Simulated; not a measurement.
## Cd3Hg2Te5 and its competing phases

Computed with DFT PBE, scalar-relativistic, plane waves, PAW. Settings: cutoff 420 eV, Γ-centred meshes spaced at most about 0.3 Å⁻¹, and about 0.25 Å⁻¹ or finer for metals (2π included), Gaussian smearing. No spin polarisation.

Formation energies are uncorrected and refer to the elements' standard structures at the same level. The references include crystalline Hg.

These are static total energies at zero pressure. These runs have no spin–orbit coupling, which can matter for Hg and Te. The reference form of Te is held partly by dispersion forces, which this level lacks.

The competitors are the elements and 10 reference phases of this chemical system (from databases or known types, among them Cd2Hg, Cd3Hg, CdHg, CdHg2, CdHg3, CdHgTe2, CdTe, CdTe2), relaxed at the same level; other known phases may be missing.

The candidate was reached from: Cd and Hg ordered on rock salt sites.

```
CELL_PARAMETERS angstrom
-2.16651 2.16651 15.35894
2.16651 -2.16651 15.35894
2.16651 2.16651 -15.35894
ATOMIC_POSITIONS crystal
Cd 0.70034 0.70034 0.00000
Cd 0.29966 0.29966 0.00000
Cd 0.50000 0.50000 0.00000
Hg 0.90028 0.90028 0.00000
Hg 0.09972 0.09972 0.00000
Te 0.79899 0.79899 0.00000
Te 0.39985 0.39985 0.00000
Te 0.00000 0.00000 0.00000
Te 0.60015 0.60015 0.00000
Te 0.20101 0.20101 0.00000
```

The lowest competing mixture at this composition:

```tsv
phase	space group	source	share of atoms	ΔE_f (eV/atom)
CdTe	F-43m (No. 216)	COD	0.6000	-0.464
HgTe	F-43m (No. 216)	Materials Project	0.4000	-0.175
```

Question: What are the hull's energy here, the candidate's formation energy and its margin?

Answer: The hull lies at -0.348 eV/atom, the weighted sum of the last column. The candidate has -0.179 eV/atom, which is 169 meV/atom above it (170 meV/atom from unrounded values). The candidate matches no cell in the subsets of the Crystallography Open Database and the Materials Project at hand. It is metastable at best. Whether it is a true minimum wasn't tested by phonons.
